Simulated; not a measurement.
**TeAs: settings compared**

Run with:

```bash
dft run input.yaml --threads 1 --pin off --max-ram 2560MiB --backend cpu --events-out ev --progress --plain --runs-dir out
```

input.yaml:

```yaml
crystal:
  lattice:
    - [0.0, 3.101675, 3.101675]
    - [3.101675, 0.0, 3.101675]
    - [3.101675, 3.101675, 0.0]
  atoms:
    - { symbol: Te, position: [0.0, 0.0, 0.0] }
    - { symbol: As, position: [0.5, 0.5, 0.5] }
  symmetry: { tolerance: 0.0003 }
kpoints:
  mp_grid: { grid: [5, 5, 5], shift: [0, 0, 0] }
magnetization:
  spin_polarized: false
scf:
  occupations: { method: fermi_dirac }
hamiltonian:
  pseudopotentials: { kind: paw }
  xc: pbesol
basis:
  ecutwfc: 420
output:
  forces: true
  stress: true
  eigenvalues: true
  write_density: true
  write_potential: true
  elf: true
  volumetric_format: npy
relax:
  max_steps: 40
  cell: {}
```

Origin of the cell: a known structure type with other elements, at an estimated volume, so it need not be a known compound.

The smearing width isn't typed, so it takes its default of 0.1 eV.

Output of this run (shortened):

```
SCF iter   1: F=—  HF=-11714.117624 eV  Δρ=2.82e-3  dr2=1.06e-2
SCF iter   2: F=—  HF=-11714.113913 eV  Δρ=4.79e-4  dr2=9.98e-5
SCF iter   3: F=—  HF=-11714.113813 eV  Δρ=2.49e-4  dr2=3.49e-5
SCF iter   4: F=—  HF=-11714.113718 eV  Δρ=7.97e-5  dr2=3.54e-6
SCF iter   5: F=—  HF=-11714.113712 eV  Δρ=1.15e-5  dr2=9.24e-8
SCF iter   6: F=-11714.113712 eV  HF=-11714.113712 eV  Δρ=1.78e-6  dr2=1.82e-9
relax step   1: F+E_penalty+E_count = -11714.113712 eV  Δ(F+E_penalty+E_count) = +0.000e0 eV  max|allowed force component| = 0.0 eV/Å  Δτ_max = 0.0000 Å  P = -8.340 GPa  Ω = 59.679 Å³  (6 SCF […]
relax step   2: F+E_penalty+E_count = -11714.394462 eV  Δ(F+E_penalty+E_count) = -2.807e-1 eV  max|allowed force component| = 0.0 eV/Å  Δτ_max = 0.0000 Å  P = -1.371 GPa  Ω = 51.369 Å³  energ […]
relax step   3: F+E_penalty+E_count = -11714.398556 eV  Δ(F+E_penalty+E_count) = -4.094e-3 eV  max|allowed force component| = 0.0 eV/Å  Δτ_max = 0.0000 Å  P = +0.513 GPa  Ω = 50.002 Å³  energ […]
relax step   4: F+E_penalty+E_count = -11714.399053 eV  Δ(F+E_penalty+E_count) = -4.971e-4 eV  max|allowed force component| = 0.0 eV/Å  Δτ_max = 0.0000 Å  P = -0.017 GPa  Ω = 50.367 Å³  energ […]
relax step   5: F+E_penalty+E_count = -11714.397744 eV  Δ(F+E_penalty+E_count) = +1.308e-3 eV  max|allowed force component| = 0.0 eV/Å  Δτ_max = 0.0000 Å  P = -0.025 GPa  Ω = 50.367 Å³  stress off target by 2.52e-2 GPa […]
SCF 5 converged in 7 iterations: F = -11714.397744 eV  dr2 = 1.22e-12
basis re-selected at this cell: Δ(F+E_penalty+E_count) = +1.308e-3 eV, ΔP = -0.008 GPa vs the last step (what re-selecting the basis moved, of the pressure what is left beyond the Pulay corre […]
SCF converged after 7 iterations
Free energy (F): -11714.397744 eV
Harris-Foulkes:  -11714.397744 eV  (|F-HF|=5.46e-12)
Internal energy: -11714.351778 eV  (E = F + TS)
E sigma→0 (E₀):  -11714.374761 eV
Entropy (-TS):   -0.045967 eV (-22.983 meV/atom)
Fermi energy:    10.937084 eV
--- Per-component energies (eV) ---
  E_band       = -464.955099
  E_kinetic    = 283.300613
  E_local      = -2744.292079  (includes V_loc(G=0)·N_el)
  E_nonlocal   = -976.876222
  E_hartree    = 1651.724954
  E_xc         = -202.451868
  E_vxc        = -183.811316  (∫ρ·V_xc dr)
  E_paw        = -6376.202184  (= ΣΔE_a)
  E_vpaw       = -146.725774  (= ΣTr[D̂ρ^β])
  E_aug_tail   = -0.000208  (compensation charges beyond the density's cutoff)
  E_ewald      = -3350.896027
  E_core_change = 1.341244  (= ΣΔE_core)
  E_smearing   = -0.045967  (= −TS)
  Σ components = -11714.397744   (vs F -11714.397744, Δ=0.00e0)
--- Forces (eV/Å), atoms counted from 1 ---
  atom   1  Te    -0.000000     0.000000     0.000000
  atom   2  As     0.000000    -0.000000    -0.000000
  max |Σ_I F_I| component: 0.0 eV/Å
--- Stress (GPa, compression-positive) ---
       -0.025222      -0.000000      -0.000000
       -0.000000      -0.025222      -0.000000
       -0.000000      -0.000000      -0.025222
  P = ⅓ Tr σ = -0.0252 GPa (-0.252 kbar)
--- Relaxed structure (4 steps of the walk, 4 accepted, 1 SCFs on fresh bases) ---
  F+E_penalty+E_count = -11714.397744 eV   max|allowed force component| = 0.0 eV/Å   (the final SCF, on the basis selected at the relaxed cell)
  cell:  # Å, volume = 50.3665 Å³
    - [0.0, 2.931145, 2.931145]
    - [2.931145, 0.0, 2.931145]
    - [2.931145, 2.931145, 0.0]
  atoms:
    - { symbol: Te, position: [0.0, 0.0, 0.0] }
    - { symbol: As, position: [0.5, 0.5, 0.5] }
```

The same input was run again with these changes:

1. `scf.mixing.algorithm` default → anderson; `scf.mixing.beta` default → 0.05; `scf.algorithm` default → density_mixing; `scf.occupations.width` default → 0.01
2. `basis.ecutrho_ratio` default → 12; `kpoints.mp_grid.grid` [5, 5, 5] → [8, 8, 8]; `hamiltonian.pseudopotentials` { kind: paw } → { kind: paw, source: jth }
3. `relax.f_tol` default → 0.005; `relax.max_displacement` default → 0.05; `basis.ecutrho_ratio` default → 9; typed moments: none
4. `scf.mixing.preconditioner` default → kerker_dos; `basis.ecutwfc` 420 → "350 eV"

| run | end | SCF iterations | volume (Å³/atom) | max force component (eV/Å) | moment (μB) | ΔE(σ→0) (meV/atom) |
| --- | --- | --- | --- | --- | --- | --- |
| base | converged | 30 | 25.18 | 0.000 | – | 0 |
| 1 | converged | 47 | 25.14 | 0.000 | – | 5.42 |
| 2 | input refused | 0 | – | – | – | – |
| 3 | converged | 30 | 25.18 | 0.000 | – | 0.00 |
| 4 | converged | 39 | 25.18 | 0.000 | – | 2.83 |

Energies are compared only where functional, datasets, charge and starting cell are the same.

Caveats of the base run: no moments, though an odd count or open d shells may carry them; no spin-orbit coupling, though heavy elements are present; the k mesh is coarse if the cell is a metal; the relaxation held the start's symmetry, so the end may be a saddle point.

Run 4: the cutoff lies below the datasets' advice.

The base run took 4.4 s on 1 thread of Arm Neoverse V2 (shared host), peak memory 0.31 GiB, from the program's own first density.
